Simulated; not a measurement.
From formation energies to a reaction energy: La2SbF3

All numbers below come from DFT PBE, scalar-relativistic, plane waves, PAW. Settings: cutoff 420 eV, Γ-centred meshes spaced at most about 0.3 Å⁻¹, and about 0.25 Å⁻¹ or finer for metals (2π included), Gaussian smearing. No spin polarisation.

The zero of energy is the elements' standard structures at the same level (F₂ as a molecule); no fitted shifts are applied.

All energies are static (0 K, no zero-point motion). These runs have no spin–orbit coupling, which can matter for Sb.

A trial structure of La2SbF3 (reached from: SrAl2Pt3 type (P6/mmm); relaxed: space group P6/mmm (No. 191), a = 6.058 Å, c = 3.761 Å) has a formation energy of -2.747 eV/atom. At its composition the lowest mixture among the elements and 11 reference phases computed alike (others may be missing) consists of these:

| phase | source | ΔE_f (eV/atom) |
| --- | --- | --- |
| LaF3 (P-3c1) | Materials Project | -4.139 |
| LaSb (Fm-3m) | Materials Project | -1.277 |

**Question.** Write the balanced decomposition and find its energy per atom, per formula unit and per mole of formula units.

**Answer.** Balancing La, Sb and F gives La2SbF3 → LaF3 + LaSb. The left side holds 6 atoms, and the products take 4/6 (LaF3) and 2/6 (LaSb) of them. The mixture therefore lies at 4/6 × (-4.139) + 2/6 × (-1.277) = -3.185 eV/atom. The reaction energy is -3.185 − (-2.747) = -0.438 eV/atom. Times 6 atoms that is -2.628 eV per La2SbF3, and times 96.485 it is -254 kJ per mole of La2SbF3. Decomposition is downhill, so the trial structure is unstable against this mixture.
